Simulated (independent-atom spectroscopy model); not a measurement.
# Sn₇Os₃: photoelectron survey

Material: Sn₇Os₃, density 11.072 g/cm³ (from a DFT-relaxed cell). Peak areas are calculated for a homogeneous solid (computed cross sections, dipole angular factors, TPP-2M paths, tabulated binding energies of the elements, no chemical shifts). The TPP-2M gap parameter is set to 0, which shortens the paths if the solid is an insulator. Listed are full shells bound by more than 14 eV, with kinetic energy above 150 eV and area above 1 % of the strongest (a doublet is listed only if both partners pass the cuts on binding and kinetic energy, and then whole if its stronger partner passes 1 %); Auger lines and the 2s levels of N, O and F are left out, and shallow levels are bands in real solids.

Input settings:

```yaml
task: "xps"
elements: ["Sn", "Os"]
counts: [7, 3]
density: 11.072   # g/cm^3
photon_energy: 1486.7   # eV
source_analyser_angle: 60   # deg
valence_electrons: 52
tpp_gap_parameter: 0.0   # eV
```

Conditions: photon energy 1486.7 eV, 60° between source and analyser.

```
binding energy (eV)  assignment  relative intensity
               23.9    Sn 4d5/2                14.5
               24.9    Sn 4d3/2                10.1
               44.5    Os 5p3/2                 3.7
               50.7    Os 4f7/2                26.3
               53.4    Os 4f5/2                20.7
               58.0    Os 5p1/2                 1.6
               83.6       Sn 4p                24.2
               84.0       Os 5s                 1.7
              137.1       Sn 4s                 7.1
              278.5    Os 4d5/2                35.6
              293.1    Os 4d3/2                24.2
              470.7    Os 4p3/2                16.7
              484.9    Sn 3d5/2               100.0
              493.2    Sn 3d3/2                68.7
              549.1    Os 4p1/2                 6.1
              658.2       Os 4s                 5.1
              714.6    Sn 3p3/2                55.0
              756.5    Sn 3p1/2                25.8
              884.7       Sn 3s                16.8
```
